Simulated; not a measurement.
## TaGa2: competing structures

Method: DFT PBE, scalar-relativistic, plane waves, PAW. Settings: cutoff 420 eV, Γ-centred meshes spaced at most about 0.3 Å⁻¹, and about 0.25 Å⁻¹ or finer for metals (2π included), Gaussian smearing. No spin polarisation.

The zero of energy is the elements' standard structures at the same level; no fitted shifts are applied.

Temperature and zero-point effects are left out. The comparison covers the computed candidates alone. For metals, differences of a few meV/atom aren't resolved. These runs have no spin–orbit coupling, which can matter for Ta.

Invented guesses were relaxed alike, and ends that match in structure were merged. ΔE counts from the first row. Coordination counts all near atoms (those within 1.25 times the shortest distance at each site; a plus sign parts nearer from farther groups; a slash parts the counts of unlike sites). The ends were matched against large subsets of the Crystallography Open Database and the Materials Project, so a missing match doesn't prove that a structure is unreported.

```csv
#,reached from,type and space group,atoms,Å³/atom,coordination,ΔE (meV/atom),gap on mesh (eV),in databases,checks
1,"a relaxed cell, shaken at random and relaxed again",R32 (No. 155),6,16.8,"Ta 12, Ga 12",0,0.00,no match,-
2,Ga2Cu type (P4/mmm),P4/mmm (No. 123),3,17.6,"Ta 12, Ga 1+8",15,0.00,no match,no imaginary mode at Γ (other wave vectors untested)
3,ThCu2 type (P6/mmm),P6/mmm (No. 191),3,16.3,"Ta 14, Ga 11",202,0.00,no match,-
4,CaC2 type (I4/mmm),"MoSi2 (C11b), I4/mmm (No. 139)",3,16.6,"Ta 8+6, Ga 8+5",231,0.00,no match,-
5,TiBe2 type (Fd-3m),"cubic Laves (C15), Fd-3m (No. 227)",6,15.9,"Ta 16, Ga 6+6",241,0.00,no match,-
6,random cell,P4/mmm (No. 123),3,18.8,"Ta 8, Ga 8",288,0.00,no match,-
7,NdH2 type (Fm-3m),"fluorite, Fm-3m (No. 225)",3,20.2,"Ta 8, Ga 4+6",639,0.00,no match,-
8,Cu2Se type (F-43m),F-43m (No. 216),3,18.8,"Ta 4+6, Ga 8/4+6",757,0.00,no match,-
```

The lowest: Space group R32 (No. 155), trigonal, a = 5.014 Å, c = 13.886 Å. Ta has 9 Ga at 2.79–2.90 Å and 3 Ta at 2.90 Å; around Ga on a site of symmetry 32 lie 6 Ga at 2.88 Å and 6 Ta at 2.90 Å; Ga on a site of symmetry 2 has 8 Ga at 2.73–2.98 Å and 4 Ta at 2.79–2.90 Å. Its energy over the elements is −0.18 eV/atom. Whether it is stable depends on the other phases of the system, which aren't compared here. An observed structure of this formula, if there is one, may be missing.

Space group R32:H (No. 155). a = 5.014 Å, b = 5.014 Å, c = 13.886 Å, α = 90.00°, β = 90.00°, γ = 120.00°
| atom | site | symmetry | x | y | z |
| --- | --- | --- | --- | --- | --- |
| Ta | 6c | 3. | 0.0000 | 0.0000 | 0.3250 |
| Ga | 3a | 32 | 0.0000 | 0.0000 | 0.0000 |
| Ga | 9e | .2 | 0.6475 | 0.9808 | 0.1667 |

The second: Space group P4/mmm (No. 123), tetragonal, a = 2.829 Å, c = 6.608 Å. Ta has 4 Ta at 2.83 Å and 8 Ga at 2.87 Å; around Ga lie 1 Ga at 2.50 Å, 4 Ga at 2.83 Å and 4 Ta at 2.87 Å. Counting all near atoms, the first has Ta 12, Ga 12 and the second has Ta 12, Ga 1+8. Cells relaxed within their symmetry can be saddle points. Some structure types and database cells were kept out of the candidates from the start, so a known form may be missing.
